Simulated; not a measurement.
AlAs (zinc blende, F-43m) under volume change, the unnamed program at the PBE level (PAW), scaled uniformly.

| V (Å³/atom) | E − E(relaxed) (meV/atom) | P (GPa) | gap on the k-mesh (eV) |
|---|---|---|---|
| 21.382 | 47.2 | 7.76 | 1.34 |
| 22.086 | 19.8 | 4.75 | 1.40 |
| 22.791 | 4.7 | 2.19 | 1.45 |
| 23.496 | 0.0 | 0.00 | 1.50 |
| 24.201 | 4.2 | -1.86 | 1.55 |
| 24.906 | 16.0 | -3.45 | 1.33 |
| 25.611 | 34.2 | -4.80 | 1.13 |

Q: What does a third-order Birch–Murnaghan fit give for V₀, B₀ and B′?

A: V₀ = 23.50 Å³/atom, B₀ = 67.1 GPa, B′ = 4.3.

Symmetry was held in the PBE relaxation; phonons on a q-mesh show no instability. Spin–orbit coupling is left out wherever it is not named.

Potentials: the later of the program's two PAW sets.
